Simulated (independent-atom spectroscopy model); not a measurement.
## Ta₂O₅: ion backscattering

Material: Ta₂O₅, density 8.2 g/cm³ (nominal value). Calculated for a thin film: kinematic factor at the mean atomic weight, Rutherford cross section in the laboratory frame with L'Ecuyer screening, area = atoms × cross section. Energy loss, isotope splitting and nuclear resonances are left out, resolution is ideal, and atoms about as light as the ion give no peak.

Conditions: 2 MeV ⁴He ions, scattering angle 150°.

```
energy (keV)  assignment  relative intensity  kinematic factor  cross section (b/sr)
         770           O                 2.7            0.3848                0.0850
        1841          Ta               100.0            0.9207                  7.81
```
